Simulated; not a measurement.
According to DFT-r²SCAN with PAW potentials, CeAs in the rock salt structure (Fm-3m) relaxes to a = 6.089 Å. Ce has 6 nearest neighbours from 3.04 Å (octahedral); As has 6 nearest neighbours from 3.04 Å (octahedral).

Electronic character: metallic (no gap). The magnetic state found is ferromagnetic. The net moment is 0.48 μB per atom.

The workflow started from a Materials Project entry (that database holds measured and hypothetical structures alike); the Crystallography Open Database files this formula in space group No. 225, but the cells were not matched. Its standing as an ambient phase is unchecked. The cell was relaxed with r²SCAN under the symmetry of its start; whether a distortion lowers the energy is not shown. Magnetic state: ferromagnetic, chosen from 4 collinear starts compared on coarse meshes (ties went to the first, and starts can fall back to one state), not a proven ground state. Caveat: open 4f shells can settle in a state that is not the lowest. Other orbital occupations within this spin state were not tried. No Hubbard U is applied. Scalar-relativistic: spin–orbit coupling is off unless named, which matters more the heavier the elements.

Potentials: the later of the program's two PAW sets.
